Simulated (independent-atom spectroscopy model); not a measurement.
Rb₂CuCl₄: ion backscattering

Material: Rb₂CuCl₄, density 3.111 g/cm³ (from a cell in the Crystallography Open Database). Simulated ion backscattering from a thin film (Rutherford cross sections with L'Ecuyer screening, mean atomic weights, no energy loss or resonances); ideal resolution, and atoms about as light as the ion give no peak.

Conditions: 0.1 MeV ¹H ions, scattering angle 165°.

```
energy (keV)  assignment  relative intensity  kinematic factor  cross section (b/sr)
        89.4          Cl                43.9            0.8943                  37.8
        94.0          Cu                31.3            0.9396                   108
        95.5          Rb               100.0            0.9547                   172
```
